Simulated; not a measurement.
# CmAuO2 in the delafossite structure

The computed numbers are results of PBEsol, scalar-relativistic (collinear spin) in a plane-wave PAW code at 420 eV, Γ-centred 8×8×8 mesh, 0.05 eV Gaussian smearing. The datasets are the program's generated set soft_2.

```
Au Cm O
1.0
     2.02513    1.16921    6.16322
    -2.02513    1.16921    6.16322
     0.00000   -2.33841    6.16322
Au Cm O
1 1 2
Direct
  0.00000 0.00000 0.00000
  0.50000 0.50000 0.50000
  0.11220 0.11220 0.11220
  0.88780 0.88780 0.88780
```

The start was a prototype's sites filled with these elements, not a measured cell.

Magnetic state: ferromagnetic, site spin moments Cm 6.51 μB.

At this volume the pressure is -15.1 GPa, so the search was stopped short, and this level's equilibrium lies at a smaller volume.

Path: Γ–T–H2 | H0–L–Γ–S0 | S2–F–Γ, with Γ = (0.000, 0.000, 0.000), T = (0.500, 0.500, 0.500), H2 = (0.809, 0.191, 0.500), H0 = (0.500, -0.191, 0.191), L = (0.500, 0.000, 0.000), S0 = (0.345, -0.345, 0.000), S2 = (0.655, 0.000, 0.345), F = (0.500, 0.000, 0.500) in reciprocal vectors of the calculation's cell.

Levels between -6 and 5 eV from the Fermi level at the path's named points:
```tsv
point	spin	below E_F (eV)	above E_F (eV)
Γ	up	-4.98 -4.98 -3.94 -3.79 -3.61 -3.61 -2.96 -2.96 -2.78 -2.71 -2.71 -2.50 -2.23 -2.23 -1.82 -1.54 -1.54	0.80 3.52 3.52 4.08 4.71
Γ	down	-4.85 -4.85 -3.74 -3.50 -2.95 -2.95 -2.78 -2.78 -2.13 -2.13	0.97 1.04 1.15 1.15 1.45 1.63 1.63 1.70 4.65 4.65
T	up	-5.87 -4.64 -4.41 -4.41 -4.32 -4.32 -3.67 -3.00 -3.00 -2.79 -2.73 -2.73 -2.63 -2.63 -2.50 -2.23 -0.80 -0.80	1.30 2.90 3.40 3.40 4.63
T	down	-5.75 -4.50 -4.19 -4.19 -4.12 -4.12 -3.61 -2.94 -2.94 -1.39 -1.39	0.90 1.17 1.17 1.45 1.47 1.69 1.69 1.83 3.08 4.52 4.52
H2 and H0	up	-5.97 -5.10 -4.60 -4.07 -3.85 -3.63 -2.94 -2.89 -2.75 -2.71 -2.67 -2.62 -2.49 -2.44 -2.34 -1.83 -1.56 -1.11	2.29 2.99 3.25 3.72 4.36
H2 and H0	down	-5.88 -4.95 -4.47 -3.80 -3.60 -3.21 -2.87 -2.73 -1.84 -1.70 -1.47	1.09 1.15 1.16 1.18 1.19 1.33 1.57 2.91 3.41 3.49 4.63
L	up	-5.93 -4.90 -4.64 -4.50 -3.62 -3.47 -3.28 -2.88 -2.84 -2.74 -2.67 -2.66 -2.61 -2.57 -2.55 -1.56 -1.18 -0.95	1.31 2.73 3.35 4.41
L	down	-5.80 -4.71 -4.48 -4.31 -3.46 -3.37 -3.23 -2.57 -1.70 -1.58 -1.54	1.08 1.12 1.19 1.21 1.21 1.59 1.64 1.68 3.51 3.54
S0 and S2	up	-5.97 -5.05 -4.64 -4.00 -3.96 -3.57 -2.92 -2.89 -2.76 -2.70 -2.68 -2.63 -2.50 -2.45 -2.34 -1.84 -1.53 -1.10	2.21 3.05 3.15 4.02 4.25
S0 and S2	down	-5.88 -4.90 -4.51 -3.76 -3.69 -3.15 -2.85 -2.75 -1.89 -1.59 -1.52	1.11 1.13 1.16 1.18 1.20 1.32 1.58 2.81 3.48 3.48 4.69
F	up	-5.11 -4.65 -3.99 -3.69 -3.64 -3.31 -2.75 -2.69 -2.66 -2.64 -2.58 -2.48 -2.18 -1.93 -1.79 -1.78 -1.66	2.38 2.82 3.00 3.48 4.61
F	down	-5.01 -4.56 -3.65 -3.28 -3.07 -3.04 -2.57 -2.09 -1.68 -1.62	0.95 1.07 1.10 1.21 1.21 1.52 1.55 2.75 3.18 3.85 4.31
```

Question: By these bands, is it a metal or an insulator, and if it has a gap, where are the band edges on this path?

Answer: An insulator with a gap of 1.59 eV on the path, the valence band topping at T and the conduction band bottoming at Γ; the smallest direct gap is 1.70 eV.

Within 0.6 eV of the edges the projected states are 49 % O 2p at the top of the valence band and 96 % Cm 5f at the bottom of the conduction band. The valence edge mixes several shells, so no single label fits the gap.

Semilocal functionals without a U place occupied f levels too high and empty ones too low, so gaps that touch them come out too small. Scalar-relativistic only: spin–orbit splittings of the heavy atoms' levels are missing. The run wasn't fully tested for a lower electronic state. Site moments are of spin, integrated over atomic spheres. Only parallel moments were tried, so the real magnetic order may be another.

Cost: the run behind this (4 atoms in its input, 3 SCF iterations) needed 16 s (wall time) on 4 threads (processor not recorded). The program was a development build.
